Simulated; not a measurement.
According to plane-wave PAW PBEsol, Ga₂Pt in the fluorite or antifluorite type structure (Fm-3m) relaxes to a = 5.919 Å. Pt has 8 nearest neighbours from 2.56 Å (cubic). Its formation energy from the elements is -0.58 eV/atom, with no fitted shifts.

Electronic character: metallic (no gap). Gap from PBEsol with spin–orbit coupling: none (metallic).

An equation-of-state fit gives a bulk modulus of 130 GPa. The relaxed-ion elastic constants in GPa are C11 = 152, C12 = 121, C44 = 30.0. The elastic constants imply a Debye temperature near 191 K. The highest mode at Γ lies at 5.13 THz.

The first step of the workflow began from a Materials Project structure, measured or hypothetical; the Crystallography Open Database files this formula in space group No. 225, but the cells were not matched. Whether it is the stable phase at ambient conditions was not checked. The cell was relaxed with PBEsol under the symmetry of its start; of distortions, only those at the zone centre were tested. The run is not spin-polarised. As this level gives no gap, shear constants depend on the k-mesh and smearing (Fermi–Dirac, 0.1 eV here). As this level gives no gap, phonon frequencies hold no LO–TO term and depend on the k-mesh and smearing (Fermi–Dirac, 0.1 eV here). The references are the lowest solids computed at this level, not always the standard phases. Spin–orbit coupling is left out wherever it is not named.

Potentials: the later of the program's two PAW sets.
